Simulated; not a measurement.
CdS (zinc blende, F-43m) under volume change, plane-wave PAW r²SCAN, scaled uniformly.

```
V (Å³/atom)  E − E(relaxed) (meV/atom)  P (GPa)  gap on the k-mesh (eV)
-----------  -------------------------  -------  ----------------------
23.099                            46.1     7.05                    1.75
23.861                               …        …                       …
24.622                               …        …                       …
25.384                             0.0     0.00                    1.54
26.145                             4.1    -1.67                    1.47
26.907                            15.5    -3.10                    1.41
27.668                            33.2    -4.30                    1.34
```

Q: Complete the blanks.

A: 
- 24.622, E − E(relaxed) (meV/atom): 4.6
- 24.622, P (GPa): 1.97
- 24.622, gap on the k-mesh (eV): 1.61
- 23.861, E − E(relaxed) (meV/atom): 19.3
- 23.861, P (GPa): 4.30
- 23.861, gap on the k-mesh (eV): 1.68

Q: What does a third-order Birch–Murnaghan fit give for V₀, B₀ and B′?

A: V₀ = 25.38 Å³/atom, B₀ = 60.5 GPa, B′ = 4.5.

Q: How does the gap respond to pressure near equilibrium?

A: dE_g/d ln V ≈ -2.3 eV, so dE_g/dP = −(dE_g/d ln V)/B₀ ≈ 38 meV/GPa (for the gap sampled on this mesh).

Symmetry was held in the r²SCAN relaxation. Scalar-relativistic: spin–orbit coupling is off unless named, which matters more the heavier the elements.

Potentials: the later of the program's two PAW sets.
